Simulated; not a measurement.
With r²SCAN (plane waves, PAW), AlSn₂Sb in the trigonal phase (R3m; Al on 3a, Sb on 3a, Sn on 3a, Sn on 3a) relaxes to a = 4.535 Å, c = 22.026 Å. Al has 4 nearest neighbours from 2.67 Å (tetrahedral); Sb has 4 nearest neighbours from 2.74 Å (tetrahedral); Sn on 3a has 4 nearest neighbours from 2.85 Å (tetrahedral); Sn on 3a has 4 nearest neighbours from 2.67 Å (tetrahedral). Against the elements it lies at 0.028 eV/atom, with no fitted shifts.

Electronic character: metallic (no gap).

The bulk modulus is 44.3 GPa. Bader charges are Al +1.52, Sb -0.58, Sn -1.21 to +0.27 e.

The start of the workflow was typed in or built on a structure type; neither database checked (COD, Materials Project) lists it. Whether it is the stable phase at ambient conditions was not checked. Symmetry was held in the r²SCAN relaxation; whether a distortion lowers the energy is not shown. The volume moved by 33 % from the start of the relaxation. The references are the lowest solids computed at this level, not always the standard phases. Scalar-relativistic: spin–orbit coupling is off unless named, which matters more the heavier the elements.

Potentials: the earlier of the program's two PAW sets. The files were generated under PBE; for other functionals the program regenerates the frozen cores, and for LDA and PBEsol the local potential too.
